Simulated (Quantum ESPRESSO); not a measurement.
Field gradients of SrBr₂ from PBE PAW (JTH datasets; density from pw.x of a modified build of Quantum ESPRESSO, gradients reconstructed from it by a script), 20 Ha, k-mesh 3×3×5 through Γ:

```xyz
6
Lattice="7.1082 0.0000 0.0000 0.0000 7.1082 0.0000 0.0000 0.0000 4.6756" Properties=species:S:1:pos:R:3 pbc="T T T"
Sr     0.0000     0.0000     0.0000
Sr     3.5541     3.5541     2.3378
Br     2.1881     2.1881     0.0000
Br     4.9201     4.9201     0.0000
Br     1.3660     5.7422     2.3378
Br     5.7422     1.3660     2.3378
```
The cell was made here from a computed Materials Project entry: Br3 and its equivalents moved by 0.04 Å along (0.71, 0.71, 0.00), space group kept. The parent is SrBr2 in P4₂/mnm; whether this form has been observed was not checked. Stability against distortions was not tested.

Vzz is the sum of three terms, each taken along its main axis: the smooth valence density, the ions (nucleus and frozen core) with the augmentation charges of all other spheres, and the all-electron minus smooth density in the atom's own sphere. The split hangs on the datasets.  Cores are frozen. Against all-electron runs on small test molecules, this scheme's |Vzz| missed by −5 % on Br. Sr had no test against all-electron runs.

```tsv
site	smooth valence density	ions and other spheres	own sphere	Vzz (a.u.)
Sr (atoms 1, 2)	-0.068	0.066	…	…
Br (atoms 3, 4, 5, 6)	0.133	-0.155	…	…
```

Problem. Some entries are withheld; supply them.

Solution. 
- Sr (atoms 1, 2), own sphere: -0.271
- Sr (atoms 1, 2), Vzz (a.u.): -0.273
- Br (atoms 3, 4, 5, 6), own sphere: -0.912
- Br (atoms 3, 4, 5, 6), Vzz (a.u.): -0.935
